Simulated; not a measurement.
LiNbO3:
```xyz
10
Lattice="2.5922 1.4966 4.5628 -2.5922 1.4966 4.5628 0.0000 -2.9932 4.5628" Properties=species:S:1:pos:R:3 pbc="T T T"
Li     0.0000     0.0000    10.2663
Li     0.0000     0.0000     3.4221
Nb     0.0000     0.0000     0.0000
Nb     0.0000     0.0000     6.8442
O     -0.6301     1.4966     7.9849
O      0.6301    -1.4966     5.7035
O     -0.9810    -1.2940     7.9849
O      0.9810     1.2940     5.7035
O      1.6112    -0.2026     7.9849
O     -1.6112     0.2026     5.7035
```

Relaxed with r²SCAN.

Problem. Give charges and volumes of the independent atoms from Bader basins, DFT-r²SCAN with PAW potentials.

Solution. 

```
atom  Bader charge (e)  Bader volume (Å³)
----  ----------------  -----------------
Li1              +0.91                3.3
Nb3              +2.92                8.8
O5               -1.28               13.7
```

Space group R-3c. The first step of the workflow began from a Materials Project structure, measured or hypothetical; the Crystallography Open Database files this formula in space group No. 167, but the cells were not matched. It is not the phase usual at ambient conditions (space group No. 161). Symmetry was held in the r²SCAN relaxation; its stability against distortions is not shown here. The run is not spin-polarised.

Potentials: the later of the program's two PAW sets.
